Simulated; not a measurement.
Input and command of a calculation (plane waves; scalar-relativistic PAW potentials unless the input names others):

```yaml
crystal:
  lattice:
    - [5.3517320691, 0.0, 0.0]
    - [0.0, 4.7496622113, 0.0]
    - [0.0, 0.0, 3.261941764]
  atoms:
    - { symbol: Hf, position: [0.2953028207, 0.2953028207, 0.0] }
    - { symbol: Hf, position: [0.7046971793, 0.7046971793, 0.0] }
    - { symbol: Hf, position: [0.7953028207, 0.2046971793, 0.5] }
    - { symbol: Hf, position: [0.2046971793, 0.7953028207, 0.5] }
    - { symbol: "N", position: [0.0, 0.0, 0.0] }
    - { symbol: "N", position: [0.5, 0.5, 0.5] }
basis:
  ecutwfc: 420
kpoints:
  mp_grid: { grid: [10, 10, 14] }
hamiltonian:
  xc: pbe
  pseudopotentials: { kind: nc }
scf:
  occupations: { method: gaussian, width: 0.15 }
  max_iter: 50
output:
  forces: true
  eigenvalues: true
  stress: true
magnetization:
  spin_polarized: true
  spin_orbit: true
```

```bash
dft run input.yaml --threads 1 --pin off --max-ram 2560MiB --backend cpu --events-out ev --progress --plain --runs-dir out
```

Question: What will the program do with this input?

Answer: The program refuses it, because of spin-orbit coupling on scalar files and without noncollinear: true (magnetization: not typed → {"spin_polarized": true, "spin_orbit": true}; hamiltonian.pseudopotentials: not typed → {"kind": "nc"}). Without those keys it is accepted.

Abridged log:
```
Error: 2 input errors — fix all and re-run
  1. inconsistent input (magnetization.spin_orbit, magnetization.noncollinear): true requires noncollinear: true — spin–orbit coupling acts on 2-spinor wavefunctions; set both flags
  2. inconsistent input (magnetization.spin_orbit, hamiltonian.pseudopotentials.kind): true requires a fully-relativistic hamiltonian.pseudopotentials.kind (nc_fr or paw_fr), or kind: all_electron without datasets and paw, which then solves Dirac's equation on LAPW. paw_fr resolves this project's PAW files (source: dft) by j as it reads them
```